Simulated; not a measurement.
## Heat spreaders: bulk value against film value

A high bulk conductivity rests on phonons with long mean free paths, and thin layers cut exactly those.

GaAs serves as the reference. Boundaries 200 nm apart add a scattering rate |v|/L to each mode. Flux 5 GW/m² across the layer.

### Data

Where the numbers come from: bulk κ: r²SCAN, phonon Boltzmann equation with three-phonon and isotope scattering, 300 K, full solution, mean over directions; bulk κ by relaxation time, film κ, the median mean free path: r²SCAN, phonon Boltzmann equation with three-phonon and isotope scattering, 300 K, relaxation-time approximation.

Definitions used: share kept = film value/bulk value, both by relaxation time; drop = flux × thickness/κ; relative value = κ_film/κ_film,ref.

| crystal | bulk κ (W/(m·K)) | bulk κ, relaxation time (W/(m·K)) | κ at 200 nm (W/(m·K)) | median mean free path (nm) | share kept (%) | temperature drop (K) | film κ (relative) |
|---|---|---|---|---|---|---|---|
| BaO (rock salt) | 3.6 | 3.3 | 2.8 | 4.3 | 85 | 360 | 0.117 |
| GaAs (zinc blende), reference | 48 | 45 | 24 | 150 | 53 | 42 | 1.00 |
| ZnTe (zinc blende) | 22 | 21 | 10 | 290 | 48 | 100 | 0.42 |
| Si (diamond type) | 150 | 150 | 65 | 220 | 43 | 15 | 2.7 |

Runs started from generated or typed cells of the structure named: GaAs; ZnTe; Si. Spin–orbit coupling is left out unless named.

### Worked example

Worked for BaO:

1. share kept: 100 × 2.8/3.3 = 85 %
2. temperature drop: 5 GW/m² × 200 nm/2.8 = 360 K
3. relative film κ: 2.8/24 = 0.117

The steps for GaAs:

share kept: 100 × 24/45 = 53 %; temperature drop: 5 GW/m² × 200 nm/24 = 42 K.

### Result

Ranking by relative film κ, highest first: Si (2.7 ± 0.49), GaAs (1.00 ± 0.18), ZnTe (0.42 ± 0.075), BaO (0.117 ± 0.021). The ± follows from allowances picked for this note (film κ 15 %, 10 % for the model), carried to first order and added in quadrature, each row's own inputs moving alone; ≈ joins neighbours closer than their two ± added in quadrature. 1 of the 3 others clearly beat the reference on this figure.

### Caveats

Four-phonon, defect and interface scattering are left out, and supercells and meshes follow a common rule, not a convergence test for each crystal. Rows were sampled with a lean to familiar crystals, related or not, whatever their agreement with measurement; tables with many equal figures were not kept. As a rule kept out of such tables: 4f compounds, open-shell compounds run without a Hubbard term, cells found unstable in the tests at hand, cells close to a higher symmetry, and runs set to a pressure or over 12 % in volume from the crystal's fullest run.
